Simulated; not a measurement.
TePd (Cmcm), relaxed with r²SCAN (plane waves, PAW): a = 3.8809 Å, b = 10.7351 Å, c = 4.0007 Å, α = β = γ = 90.00°.

| Item | Value |
|---|---|
| ΔH_f (eV/atom) | -0.23 |

The same phase is relaxed and computed with PBE in the same code. What are the cell and these values now?

a = 3.8558 Å, b = 10.6183 Å, c = 4.0952 Å, α = β = γ = 90.00°.

* **ΔH_f (eV/atom)**: -0.25

Typed or built starts, not in the databases checked: TePd, Cmcm (Te on 4c, Pd on 4c). All cells were relaxed under the symmetry of their starts (and spin orders); stability against distortions was not tested throughout. Rows with no word on spin ran without spin polarisation. Scalar-relativistic: spin–orbit coupling is off unless named, which matters more the heavier the elements.

Potentials: the earlier of the program's two PAW sets.

The program is a plane-wave DFT code.

Formation energies count from the lowest solids of the elements computed at the same level, not from gases.
